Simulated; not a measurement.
With plane-wave PAW r²SCAN+D4, PbS in the orthorhombic phase (Pnma; Pb on 4c, S on 4c) relaxes to a = 12.042 Å, b = 4.209 Å, c = 4.345 Å. Against the elements it lies at -65 kJ/mol-atom, with no fitted shifts.

The Kohn–Sham gap is 1.44 eV (smallest direct gap 1.45 eV). HSE06 on the same cell gives 1.70 eV. Gap from r²SCAN+D4 with spin–orbit coupling: 1.03 eV. Electrons at the band edge weigh 0.19, 0.20, 0.75 mₑ (principal values). The hole mass is 0.28, 0.35, 1.0 mₑ (principal values).

Without the LO–TO term the highest mode at Γ lies at 254 cm⁻¹. Bader charges are Pb +1.03, S -1.03 e.

The workflow started from a Materials Project entry (that database holds measured and hypothetical structures alike); the Crystallography Open Database copy checked does not list it. It is not the phase usual at ambient conditions (space group No. 225). The cell was relaxed with r²SCAN+D4 under the symmetry of its start; of distortions, only those at the zone centre were tested. The references are the lowest solids computed at this level, not always the standard phases. Scalar-relativistic: spin–orbit coupling is off unless named, which matters more the heavier the elements.

Potentials: the earlier of the program's two PAW sets. The files were generated under PBE; for other functionals the program regenerates the frozen cores, and for LDA and PBEsol the local potential too.
